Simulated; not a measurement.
AgTaO3 (LiNbO3 type) at its r2SCAN geometry, run in a plane-wave code at 3 levels of theory. No spin polarisation. The prototype was imposed, so other structures may be more stable.

The LDA input:
```yaml
crystal:
  lattice:
    - [2.7609373156, 1.5940279024, 4.5879011449]
    - [-2.7609373156, 1.5940279024, 4.5879011449]
    - [0.0, -3.1880558047, 4.587901145]
  atoms:
    - { symbol: Ag, position: [0.7450466686, 0.7450466686, 0.7450466686] }
    - { symbol: Ag, position: [0.2450466686, 0.2450466686, 0.2450466686] }
    - { symbol: Ta, position: [0.4958944585, 0.4958944585, 0.4958944585] }
    - { symbol: Ta, position: [0.9958944585, 0.9958944585, -0.0041055415] }
    - { symbol: O, position: [0.6859855912, 0.2432577262, 0.8018155555] }
    - { symbol: O, position: [0.8018155555, 0.6859855912, 0.2432577262] }
    - { symbol: O, position: [0.1859855912, 0.3018155555, 0.7432577262] }
    - { symbol: O, position: [0.2432577262, 0.8018155555, 0.6859855912] }
    - { symbol: O, position: [0.7432577262, 0.1859855912, 0.3018155555] }
    - { symbol: O, position: [0.3018155555, 0.7432577262, 0.1859855912] }
kpoints:
  mp_grid: { grid: [6, 6, 6] }
  band_path:
    path:
      - [0.0, 0.0, 0.0]
      - [-0.5, -0.5, -0.5]
      - [-0.5, -0.2471437959, -0.7528562041]
      - [-0.2471437959, 0.2471437959, -0.5]
      - [0.0, 0.0, -0.5]
      - [0.0, 0.373571898, -0.373571898]
      - [-0.373571898, 0.0, -0.626428102]
      - [-0.5, 0.0, -0.5]
      - [0.15625, 0.15625, -0.375]
      - [0.0, 0.5, 0.5]
    npoints: 1
hamiltonian:
  xc: lda
scf:
  occupations: { method: fixed }
  n_extra_bands: 6
output:
  forces: true
  stress: true
  eigenvalues: true
```

Main results, then, where recorded, the levels near the gap in eV from the Fermi energy (columns number the bands from 0), one row a point of the path (Γ, T, H₂, H₀, L, S₀, S₂, F, (0.156, 0.156, -3/8), F):
```
Crystal: 10 atoms, lattice volume = 121.148 Å³
Symmetry: 6 space group operations
Space group: R3c (ITA 161)
```
```
Basis set: ecut = 420 eV, 2361 PW (Γ)
Bands: 56, of which v1, the nominal top of the filled ones, is band 50 counted from 1 (49 counted from 0)
k-points: 32 of 216 (time reversal used)
Free energy (F): -37617.903927 eV
Fermi energy:    11.208097 eV
--- Forces (eV/Å), atoms counted from 1 ---
  atom   1  Ag      0.00000      0.00000      0.00463
  atom   2  Ag      0.00000      0.00000      0.00463
  atom   3  Ta      0.00000      0.00000    -0.00088
  atom   4  Ta      0.00000      0.00000    -0.00088
  atom   5  O     -0.05881    -0.11131    -0.00125
  atom   6  O       0.12580      0.00473    -0.00125
  atom   7  O     -0.12580      0.00473    -0.00125
  atom   8  O     -0.06700      0.10658    -0.00125
  atom   9  O       0.05881    -0.11131    -0.00125
  atom  10  O       0.06700      0.10658    -0.00125
--- Stress (GPa, compression-positive) ---
       -7.509839       0.000000       0.000000
        0.000000      -7.509839       0.000000
        0.000000       0.000000      -6.192307
  P = ⅓ Tr σ = -7.0707 GPa (-70.707 kbar)
```
```tsv
band_46	band_47	band_48	band_49	band_50	band_51	band_52
-0.767	-0.611	-0.181	-0.181	2.010	2.073	2.073
-0.256	-0.256	-0.256	-0.256	3.382	3.382	4.179
-0.392	-0.392	-0.213	-0.213	3.171	3.171	4.233
-0.392	-0.392	-0.213	-0.213	3.171	3.171	4.233
-0.283	-0.283	-0.069	-0.069	3.393	3.393	3.979
-0.484	-0.305	-0.203	-0.106	2.586	3.816	4.005
-0.484	-0.305	-0.203	-0.106	2.586	3.816	4.005
-0.234	-0.207	-0.094	-0.084	1.848	3.871	4.187
-0.454	-0.418	-0.190	0.004	3.204	3.564	3.857
-0.234	-0.207	-0.094	-0.084	1.848	3.871	4.187
```

The LDA gap is indirect, 1.84 eV (k = (0.156, 0.156, -3/8) to F), below the direct gap of 1.93 eV at F.

r2SCAN. Against the first input these blocks differ (the band path and keys that only write files left aside):
```yaml
hamiltonian:
  xc: r2scan
```

```
Basis set: ecut = 500 eV, 3077 PW (Γ)
Bands: 56, of which v1, the nominal top of the filled ones, is band 50 counted from 1 (49 counted from 0)
k-points: 32 of 216 (time reversal used)
Free energy (F): -38514.744122 eV
Fermi energy:    11.256774 eV
--- Forces (eV/Å), atoms counted from 1 ---
  atom   1  Ag      0.00000      0.00000    -0.00063
  atom   2  Ag      0.00000      0.00000    -0.00063
  atom   3  Ta      0.00000      0.00000    -0.00165
  atom   4  Ta      0.00000      0.00000    -0.00165
  atom   5  O       0.00007    -0.00059      0.00076
  atom   6  O       0.00048      0.00036      0.00076
  atom   7  O     -0.00048      0.00036      0.00076
  atom   8  O     -0.00055      0.00024      0.00076
  atom   9  O     -0.00007    -0.00059      0.00076
  atom  10  O       0.00055      0.00024      0.00076
--- Stress (GPa, compression-positive) ---
        0.021276       0.000000       0.000000
        0.000000       0.021276       0.000000
        0.000000       0.000000       0.019976
  P = ⅓ Tr σ = 0.0208 GPa (0.208 kbar)
```
```tsv
band_46	band_47	band_48	band_49	band_50	band_51	band_52
-0.762	-0.556	-0.194	-0.194	2.501	2.522	2.522
-0.270	-0.270	-0.270	-0.270	3.966	3.966	4.625
-0.386	-0.386	-0.207	-0.207	3.616	3.616	4.696
-0.386	-0.386	-0.207	-0.207	3.616	3.616	4.696
-0.290	-0.290	-0.063	-0.063	3.971	3.971	4.443
-0.473	-0.299	-0.202	-0.113	3.050	4.274	4.449
-0.473	-0.299	-0.202	-0.113	3.050	4.274	4.449
-0.254	-0.197	-0.092	-0.085	2.332	4.340	4.630
-0.449	-0.415	-0.175	0.004	3.692	4.095	4.333
-0.254	-0.197	-0.092	-0.085	2.332	4.340	4.630
```

The r2SCAN gap is indirect, 2.33 eV (k = (0.156, 0.156, -3/8) to F), below the direct gap of 2.42 eV at F. The mean stress is close to zero (0.02 GPa).

DDH-PBE0. Against the first input these blocks differ (the band path and keys that only write files left aside):
```yaml
crystal:
  host: atoms
kpoints:
  mp_grid: { grid: [4, 4, 4] }
hamiltonian:
  xc:
    exchange: pbe
    correlation: pbe
    exx: { coeff: inverse_dielectric }
```

```
ε∞ on k-mesh 4×4×4 of a primitive cell: xx 6.6203, yy 6.6203, zz 6.5931; 3/Tr ε∞, of that cell with its empty space = 0.15125764108640427
Basis set: ecut = 420 eV, 2361 PW (Γ)
Bands: 56, of which v1, the nominal top of the filled ones, is band 50 counted from 1 (49 counted from 0)
k-points: 13 of 64 (time reversal used)
hybrid outer 1: dexx = +1.926e-2 eV, tail = 1.76e-5 eV
hybrid outer 2: dexx = +3.438e-7 eV, tail = 4.25e-9 eV, Δε = 1.10e-3 eV, ΔF = 2.84e-3 eV/Å
Free energy (F): -38455.910633 eV
Fermi energy:    10.652678 eV
--- Forces (eV/Å), atoms counted from 1 ---
  atom   1  Ag      0.00000      0.00000    -0.00206
  atom   2  Ag      0.00000      0.00000    -0.00206
  atom   3  Ta      0.00000      0.00000      0.00551
  atom   4  Ta      0.00000      0.00000      0.00551
  atom   5  O       0.00357      0.01083    -0.00115
  atom   6  O     -0.01116    -0.00232    -0.00115
  atom   7  O       0.01116    -0.00232    -0.00115
  atom   8  O       0.00759    -0.00851    -0.00115
  atom   9  O     -0.00357      0.01083    -0.00115
  atom  10  O     -0.00759    -0.00851    -0.00115
--- Stress (GPa, compression-positive) ---
        2.024596       0.000000       0.000000
        0.000000       2.024596       0.000000
        0.000000       0.000000       2.129098
  P = ⅓ Tr σ = 2.0594 GPa (20.594 kbar)
```
```tsv
band_46	band_47	band_48	band_49	band_50	band_51	band_52
-0.756	-0.533	-0.131	-0.131	3.478	3.503	3.503
-0.249	-0.249	-0.249	-0.249	4.985	4.985	5.735
-0.403	-0.403	-0.199	-0.199	4.660	4.660	5.804
-0.403	-0.403	-0.199	-0.199	4.660	4.660	5.804
-0.272	-0.272	-0.049	-0.049	4.998	4.998	5.533
-0.523	-0.287	-0.185	-0.094	4.059	5.355	5.544
-0.523	-0.287	-0.185	-0.094	4.059	5.355	5.544
-0.242	-0.174	-0.076	-0.073	3.306	5.422	5.736
-0.465	-0.412	-0.169	0.023	4.734	5.144	5.403
-0.242	-0.174	-0.076	-0.073	3.306	5.422	5.736
```

With DDH-PBE0 the valence top lies at k = (0.156, 0.156, -3/8) and the conduction bottom at F, 3.28 eV higher; the smallest vertical gap, at F, is 3.38 eV. The mean pressure is +2.1 GPa (compression positive), so DDH-PBE0 would enlarge the cell's volume. The stress of a hybrid is loosely converged here.

Small level splittings and stresses of the hybrids carry the error of their coarser meshes.

Totals of different functionals can't be compared.

Spin-orbit coupling is left out, which matters wherever the heavy atoms make up the band edges.

The meshes of the hybrids are coarse, so their gaps aren't converged to the digits shown.

Timing: 7 timed runs behind this (inputs of 10 atoms) needed 8.4 s to 5.6 min of wall time each (median 76 s), on 4 threads of Intel Xeon Platinum 8259CL (Skylake/Cascade Lake). Of these: LDA single point, 8.4 s; PBE band structure, 12 s; r2SCAN single point, 16 s; PBE relaxation, 76 s; r2SCAN relaxation, 1.9 min. Launch command: `dft run input.yaml --threads 4 --pin off --max-ram 7372MiB --backend cpu --events-out ev --progress --plain --runs-dir out`. This isn't a like-for-like benchmark. The machines were shared, so the times are rough. The program was a development build.
